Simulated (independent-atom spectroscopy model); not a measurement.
# Data sheet for Ga₂O₃ from an independent-atom model

Density 5.88 g/cm³ (nominal value); formula mass 187 g/mol; mass fractions Ga 74.4 %, O 25.6 %.

**Electron backscattering and penetration.** Monte Carlo simulation with 6000 electron tracks, free-atom Dirac elastic cross sections and the Joy-Luo stopping power; no straggling, secondaries or channelling.

Beam tilt 60° from the normal.

| beam (keV) | backscatter coefficient | mean exit energy / beam energy | depth holding 99 % of tracks (nm) | median deposition depth (nm) | radius holding 90 % of exits (nm) |
| --- | --- | --- | --- | --- | --- |
| 7 | 0.45 | 0.74 | 240 | 62 | 160 |
| 15 | 0.47 | 0.77 | 850 | 220 | 560 |
| 25 | 0.46 | 0.76 | 2000 | 550 | 1300 |

**Microprobe k-ratios.** Simulated microprobe data: single-scattering Monte Carlo (8000 tracks, Dirac elastic cross sections, Joy-Luo stopping), k-ratios against notional pure-element standards, absorption on the way out, no fluorescence or Coster-Kronig feeding. H to Be give no line. Absorption of lines under 1 keV comes from tables that are poor there, so their k-ratios are uncertain by tens of per cent; lines near an edge of the matrix are ill-defined too.

Beam 15 keV at normal incidence, take-off angle 40°.

```
 line  mass share (%)  k-ratio  k / mass fraction  escaping fraction  mean depth (nm)
Ga Lα            74.4    0.603               0.81               0.61              310
 O Kα            25.6    0.145               0.57               0.31              330
```

**Electron backscattering and penetration.** Simulated by single-scattering Monte Carlo in a thick homogeneous target (6000 tracks per energy, so values carry statistical noise): Dirac partial-wave elastic cross sections of free atoms and continuous slowing down by the Joy-Luo formula, without straggling or secondary electrons. Tracks are followed down to 3 % of the beam energy or 100 eV, whichever is larger.

Beam tilt 45° from the normal.

| beam (keV) | backscatter coefficient | mean exit energy / beam energy | depth holding 99 % of tracks (nm) | median deposition depth (nm) | radius holding 90 % of exits (nm) |
| --- | --- | --- | --- | --- | --- |
| 3 | 0.35 | 0.69 | 67 | 19 | 41 |
| 5 | 0.35 | 0.70 | 150 | 42 | 93 |
| 20 | 0.38 | 0.71 | 1400 | 410 | 930 |

**Microprobe k-ratios.** k-ratios are calculated against notional pure-element standards by Monte Carlo with 8000 tracks; absorption is included, secondary fluorescence is not, and H to Be give no line. Absorption of lines under 1 keV comes from tables that are poor there, so their k-ratios are uncertain by tens of per cent; lines near an edge of the matrix are ill-defined too.

Beam 20 keV at normal incidence, take-off angle 40°.

```csv
line,mass share (%),k-ratio,k / mass fraction,escaping fraction,mean depth (nm)
Ga Kα,74.4,0.687,0.92,0.99,340
O Kα,25.6,0.114,0.45,0.20,530
```

Run times: 4 timed runs behind this took 0.64 to 0.94 s of wall time each, on one thread of Intel Xeon at 2.6 GHz (Ice Lake). The hosts were shared with other jobs, which can slow a run.
